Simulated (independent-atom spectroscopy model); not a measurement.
# CaCr₂F₁₂: electron backscattering and penetration

Material: CaCr₂F₁₂, density 3.016 g/cm³ (from a DFT-relaxed cell). Monte Carlo simulation with 6000 electron tracks, free-atom Dirac elastic cross sections and the Joy-Luo stopping power; no straggling, secondaries or channelling.

Input settings:

```yaml
task: "sem"
elements: ["Ca", "Cr", "F"]
counts: [1, 2, 12]
density: 3.016   # g/cm^3
beam_energy: [7, 10, 15]   # keV
tilt: 30   # deg
```

Beam tilt 30° from the normal.

```
beam (keV)  backscatter coefficient  mean exit energy / beam energy  depth holding 99 % of tracks (nm)  median deposition depth (nm)  radius holding 90 % of exits (nm)
         7                     0.21                            0.63                                480                           160                                310
        10                     0.20                            0.64                                880                           300                                570
        15                     0.20                            0.64                               1800                           600                               1200
```

Run: 0.69 s of CPU time on 1 thread of Intel(R) Xeon(R) Processor @ 2.60GHz (shared host), peak memory 0.87 GiB.
